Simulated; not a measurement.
The relaxed structure here is a generated cell of SnO: the first start was made by placing the elements on the sites of a structure type, and the end was not matched to a known phase here, so it may be hypothetical. Known forms of SnO include space group No. 129.

One stationary structure of SnO. Space group P-6m2 (No. 187), AFLOW prototype AB_hP2_187_d_a (B_h, as in WC). The numbers are results of r2SCAN (plane waves to 500 eV, PAW, scalar-relativistic), not measurements.

```cif
data_OSn
_chemical_formula_sum 'Sn1 O1'
_space_group_name_H-M_alt 'P 1'
_space_group_IT_number 1
_cell_length_a 3.29921
_cell_length_b 3.29921
_cell_length_c 3.30099
_cell_angle_alpha 90.000
_cell_angle_beta 90.000
_cell_angle_gamma 120.000
loop_
_space_group_symop_operation_xyz
  'x, y, z'
loop_
_atom_site_label
_atom_site_type_symbol
_atom_site_fract_x
_atom_site_fract_y
_atom_site_fract_z
_atom_site_occupancy
Sn1 Sn 0.00000 0.00000 0.00000 1
O1 O 0.33333 0.66667 0.50000 1
```

- Volume per atom: 15.56 Å³
- Band gap: zero (metallic)
- Density of states at the Fermi level: about 0.11 states/eV/atom (0.05 eV Fermi–Dirac broadening, 16×16×14 k-mesh)
- Shortest distances: O–Sn 2.52 Å; Sn–Sn 3.30 Å; O–O 3.30 Å
- k-mesh: 16×16×14

No spin polarisation in the result.

The run could not lose the symmetry of its start: the end is stationary, and may be a saddle point rather than a minimum.

All atoms sit on sites fixed by symmetry, so only the cell could relax.
